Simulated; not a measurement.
Al2O3 (space group Cmc2_1)

```
CELL_PARAMETERS angstrom
      4.81736    -2.73388     0.00000
      4.81736     2.73388     0.00000
      0.00000     0.00000     4.88919
ATOMIC_POSITIONS crystal
  Al 0.99357 0.67106 0.43107
  Al 0.00643 0.32894 0.93107
  Al 0.32894 0.00643 0.43107
  Al 0.67106 0.99357 0.93107
  O  0.78072 0.21928 0.99227
  O  0.21928 0.78072 0.49227
  O  0.89855 0.65930 0.08666
  O  0.10145 0.34070 0.58666
  O  0.34070 0.10145 0.08666
  O  0.65930 0.89855 0.58666
```

The slice is a (100) plane (indices of the conventional cell) through the point (0.101, 0.341, 0.587) (fractional), spanned by u = [001] and v = [1 -1 0] in vectors of this cell: u (4.89 Å) and v (5.47 Å, at 90° to u). It covers one period; positions are fractions (u, v).

These are LDA (plane waves to 420 eV, PAW, scalar-relativistic) values and carry that method's errors. k mesh 7×7×7. Inside the PAW spheres the values are not all-electron values, and peaks at nuclei hang on which shells count as valence. Al2O3 was relaxed with its symmetry unable to fall. This structure of Al2O3 comes from the Materials Project and wasn't matched to a measured cell, so whether it has been observed is unchecked; the measured ambient cells at hand have space group No. 167.

Predict the map of the electron localisation function (ELF) on the slice.


```
|xx89998300000011100000258998x|
|77999972000002222110002589998|
|99999851000246665421001479999|
|99887631013689887642101368999|
|88765311137899998864211146888|
|55432111258999999886421123566|
|22111001268999999987531011222|
|00000001368999999998631000111|
|11000000257899999998631000111|
|33211000146899999987521011233|
|66542100135789999886410013566|
|88765210124688888764210125788|
|99887421013567776642100146889|
|99998631011244443321001257899|
|99998742100111111100001368999|
|99998752100011000000001478999|
|99998742101111111100001478999|
|99987631112344443321101479999|
|99876421124678777653211268999|
|98764210136899998876410136899|
|76542101258999999998630002577|
|43211001368999888999840000123|
|11100001479997xx7999961000001|
|1110000147898xxxx899962000000|
|3321000137898xxxx899962000123|
|76532101368998xx7999851012577|
|98764211258999999998631136899|
|99986421147999999986411258999|
|99998641125899998764211369999|
|78899862012578877532101479998|
|xx89997300013454321000258998x|
|xx79998400000111110000258997x|
```
Scale: ten equal steps from 0.01 (start of '0') to 0.86 (end of '9'), in the order '0123456789'. Values: electron localisation function (ELF). The map has 29 points along u (one character each, u = 0 at the left) and 32 along v (v = 0 in the bottom row). Points within 0.3 Å of a nucleus are blanked (x), as the pseudised field means little there.
